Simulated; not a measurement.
CoPtO2:
```yaml
crystal:
  lattice:
    - [1.41029, 0.81423, 5.93335]
    - [-1.41029, 0.81423, 5.93335]
    - [0.00000, -1.62846, 5.93335]
  atoms:
    - { symbol: Co, position: [0.50000, 0.50000, 0.50000] }
    - { symbol: Pt, position: [0.00000, 0.00000, 0.00000] }
    - { symbol: O, position: [0.88765, 0.88765, 0.88765] }
    - { symbol: O, position: [0.11235, 0.11235, 0.11235] }
```

Relaxed with r²SCAN. Special points in fractions of this cell's reciprocal vectors: Γ (0.000, 0.000, 0.000); T (0.500, 0.500, 0.500); H2 (0.821, 0.179, 0.500); H0 (0.500, -0.179, 0.179); L (0.500, 0.000, 0.000); S0 (0.340, -0.340, 0.000); S2 (0.660, 0.000, 0.340); F (0.500, 0.000, 0.500).

Problem. List the band energies nearest the Fermi level at these points for DFT-r²SCAN with PAW potentials.

Solution. In eV from the Fermi level; about four levels below and three above (degenerate sets whole), none deeper than 8.9 eV; points with the same levels are listed once.

| k | below | above |
|---|---|---|
| Γ | -2.58 -2.58 -2.16 -1.83 -1.83 | 1.98 1.98 2.99 |
| T | -2.50 -2.50 -1.51 -0.99 -0.99 | 1.58 1.58 4.24 |
| H2 | -2.67 -2.28 -1.85 -1.64 | 0.52 1.26 1.75 |
| L | -1.99 -1.72 -1.70 -0.08 | 1.21 1.41 1.50 |
| S0 | -2.66 -2.28 -1.88 -1.60 | 0.50 1.28 1.72 |
| F | -2.24 -1.99 -1.70 -0.08 | 0.33 1.90 2.33 |

Space group R-3m. Symmetry was held in the r²SCAN relaxation. No spin polarisation was allowed. No Hubbard U is applied. This is the delafossite PtCoO2, a true metal with low-spin, non-magnetic Co(III). Scalar-relativistic: spin–orbit coupling is off unless named, which matters more the heavier the elements.

Potentials: the earlier of the program's two PAW sets. The files were generated under PBE; for other functionals the program regenerates the frozen cores, and for LDA and PBEsol the local potential too.
